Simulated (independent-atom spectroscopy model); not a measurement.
# X-ray reflectivity of Cu / MgO

Model calculation of the specular X-ray reflectivity by Parratt recursion with Névot-Croce roughness and Henke factors; no beam divergence or background; θ is the grazing angle of incidence, not 2θ. Photon energy 8047.8 eV; layers from the top.

| layer | density (g/cm³) | thickness (nm) | roughness of its top (nm) |
| --- | --- | --- | --- |
| Cu | 8.72 | 4.47 | 0.35 |
| MgO | 3.58 | substrate | 0.74 |

(θ (°), log₁₀ R): (0.100, -0.01), (0.150, -0.01), (0.200, -0.01), (0.250, -0.02), (0.300, -0.26), (0.350, -0.48), (0.400, -0.67), (0.450, -0.84), (0.500, -1.02), (0.550, -1.20), (0.600, -1.38), (0.650, -1.57), (0.700, -1.77), (0.750, -1.99), (0.800, -2.21), (0.850, -2.45), (0.900, -2.70), (0.950, -2.95), (1.000, -3.17), (1.050, -3.31), (1.100, -3.38), (1.150, -3.38), (1.200, -3.37), (1.250, -3.36), (1.300, -3.37), (1.350, -3.40), (1.400, -3.44), (1.450, -3.49), (1.500, -3.56), (1.550, -3.65), (1.600, -3.74), (1.650, -3.84), (1.700, -3.95), (1.750, -4.06), (1.800, -4.17), (1.850, -4.27), (1.900, -4.37), (1.950, -4.45), (2.000, -4.52), (2.050, -4.57), (2.100, -4.62), (2.150, -4.66), (2.200, -4.71), (2.250, -4.75), (2.300, -4.80), (2.350, -4.85), (2.400, -4.91), (2.450, -4.97), (2.500, -5.03), (2.550, -5.10), (2.600, -5.17), (2.650, -5.23), (2.700, -5.30), (2.750, -5.37), (2.800, -5.44), (2.850, -5.50), (2.900, -5.57), (2.950, -5.63), (3.000, -5.69), (3.050, -5.75)

The reflectivity stays below one half from 0.35° on. Away from its ends the grid shows no minima deeper than 0.02 in log₁₀ R, and log₁₀ R is -5.7 at 3.05°.
